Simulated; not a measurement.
## antifluorite-structured Pa₂N

Computed with an electronic-structure code (plane waves, PAW, 420 eV cutoff): LDA, scalar-relativistic, collinear spin, 10×10×10 k-mesh, Gaussian smearing of 0.05 eV. The datasets are the program's generated set soft_2.

```
Pa N
1.0
     0.00000    2.92731    2.92731
     2.92731    0.00000    2.92731
     2.92731    2.92731    0.00000
Pa N
2 1
Cartesian
  1.4637 1.4637 1.4637
  4.3910 4.3910 4.3910
  0.0000 0.0000 0.0000
```

The start was a prototype's sites filled with these elements, not a measured cell.

Magnetic state: non-magnetic, site spin moments none.

Cell and atoms are those of this level's equilibrium.

The cell has space group Fm-3m (read at 0.01 Å). In it the stress is -0.04, -0.04, -0.04, 0.00, 0.00, 0.00 GPa and the largest force component 0.000 eV/Å. Each change below starts from this cell, without further relaxation. Stress is in GPa, positive in compression, in the order xx, yy, zz, yz, xz, xy; energies are counted from the cell above and are free energies with the smearing's entropy, which match forces and stress in a metal.

Q: What happens when atom 3 (N) is moved by 0.12 Å along z?

A: The energy changes by 28.1 meV per cell, and the force on it along the shift is -0.459 eV/Å (−F/u = 3.83 eV/Å²). Stress: 0.80, 0.80, 0.75, 0.00, 0.00, 0.00.
| atom | Fx (eV/Å) | Fy | Fz |
| --- | --- | --- | --- |
| Pa1 | 0.000 | 0.000 | 0.230 |
| Pa2 | 0.000 | 0.000 | 0.230 |
| N3 | 0.000 | 0.000 | -0.459 |
In a harmonic crystal the energy would rise by −½F·u = ½ × 3.83 × 0.12² eV = 27.6 meV, which matches.

Q: What stress follows from an engineering strain of -1 % in zz, atoms carried along?

A: 1.09, 1.09, 2.75, 0.00, 0.00, 0.00 GPa; the energy changes by 4.1 meV per cell.
The change of the stress over the strain gives a clamped-atom stiffness of about 279 GPa for this component, a secant value that lies under the elastic constant in tension and over it in compression, by several per cent for each per cent of strain.
In a harmonic crystal the energy would rise by V(½Cε² − σ₀ε), with σ₀ the stress of the unstrained cell, = 4.2 meV, which matches.

Spin–orbit coupling, which matters for such heavy elements, is left out. The run wasn't fully tested for a lower electronic state. The starting moments died out; a magnetic state reached from other starts isn't excluded.

Run times: 3 timed runs behind this (inputs of 3 atoms) needed 12 to 37 s of wall time each, on 4 threads (processor not recorded). The program was a development build.
